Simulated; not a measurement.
Au (hcp, Mg type)

```yaml
crystal:
  lattice:
    - [2.83698, 0.00000, 0.00000]
    - [-1.41849, 2.45690, 0.00000]
    - [0.00000, 0.00000, 4.76197]
  atoms:
    - { symbol: Au, position: [0.33333, 0.66667, 0.25000] }
    - { symbol: Au, position: [0.66667, 0.33333, 0.75000] }
```

The slice is a (0001) plane (indices of the conventional cell) through the point (0.333, 0.667, 0.250) (fractional), spanned by u = [110] and v = [1 -1 0] in vectors of this cell: u (2.84 Å) and v (4.91 Å, at 90° to u). It covers one period; positions are fractions (u, v).

Level of theory: LDA (plane waves to 420 eV, PAW, scalar-relativistic). k mesh 19×19×10. Inside the PAW spheres the values are not all-electron values, and peaks at nuclei hang on which shells count as valence. Au was relaxed with its symmetry unable to fall. Spin-orbit coupling is left out, though Au is heavy. The relaxation of Au began in Cmcm and ended in this group. This is one of several known forms of Au; the measured ambient cells at hand have space group No. 225.

Q: What is the valence density on the shortest Au–Au line in this plane (2.84 Å), at its midpoint?

A: 0.32 e/Å³.

Q: What is the ELF at the midpoint of the shortest Au–Au line in this plane (2.84 Å)?

A: 0.22.

Q: Sketch the electrostatic potential energy of an electron, from the cell's mean on this plane as a map.

A: 
```tsv
v \ u	0.00	0.12	0.25	0.38	0.50	0.62	0.75	0.88
0.86	x	x	x	8.1	10.3	8.1	x	x
0.71	9.7	9.3	7.5	3.8	<2.0	3.8	7.5	9.3
0.57	9.1	4.2	x	x	x	x	x	4.2
0.43	9.1	4.2	x	x	x	x	x	4.2
0.29	9.6	9.2	7.5	3.8	<2.0	3.8	7.5	9.2
0.14	x	x	x	8.1	10.4	8.1	x	x
0.00	x	x	x	<2.0	8.4	<2.0	x	x
```

Values: electrostatic potential energy of an electron, from the cell's mean, in eV. Points within 1 Å of a nucleus are blanked (x), as the pseudised field means little there. Values under 2 eV are set to 2. The zero, the cell's mean, hangs on the PAW cores.
